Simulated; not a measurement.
Re2B:
```
CELL_PARAMETERS angstrom
      4.13847     0.00000     0.00000
     -2.06923     3.58402     0.00000
      0.00000     0.00000     4.86446
ATOMIC_POSITIONS crystal
  B  0.33333 0.66667 0.25000
  B  0.66667 0.33333 0.75000
  Re 0.00000 0.00000 0.00000
  Re 0.00000 0.00000 0.50000
  Re 0.33333 0.66667 0.75000
  Re 0.66667 0.33333 0.25000
```

Relaxed with PBEsol. Special points in fractions of this cell's reciprocal vectors: Γ (0.000, 0.000, 0.000); M (0.500, 0.000, 0.000); K (0.333, 0.333, 0.000); A (0.000, 0.000, 0.500); L (0.500, 0.000, 0.500); H (0.333, 0.333, 0.500).

Question: List the band energies nearest the Fermi level at these points for PBEsol in a plane-wave PAW code.

Answer: In eV from the Fermi level; about four levels below and three above (degenerate sets whole), none deeper than 8.9 eV; points with the same levels are listed once.

| k | below | above |
|---|---|---|
| Γ | -4.50 -4.50 -0.59 -0.59 -0.38 | 0.69 0.93 0.93 |
| M | -2.38 -1.32 -1.29 -0.83 | 0.75 0.82 0.95 |
| K | -1.66 -1.31 -0.95 -0.95 | 0.17 0.46 0.46 |
| A | -4.47 -4.47 -4.47 -4.47 -1.64 -1.64 | 0.68 0.68 0.68 0.68 |
| L | -0.28 -0.28 -0.05 -0.05 | 0.95 0.95 1.78 1.78 |
| H | -1.70 -1.70 -0.11 -0.11 | 0.08 0.08 1.34 1.34 |

Space group P6_3/mmc. The cell is a constructed one: a structure type filled with these elements; neither database checked (COD, Materials Project) lists it. Its standing as an ambient phase is unchecked. Symmetry was held in the PBEsol relaxation; whether a distortion lowers the energy is not shown. The run is not spin-polarised. Spin–orbit coupling is left out wherever it is not named.

Potentials: the earlier of the program's two PAW sets. The files were generated under PBE; for other functionals the program regenerates the frozen cores, and for LDA and PBEsol the local potential too.
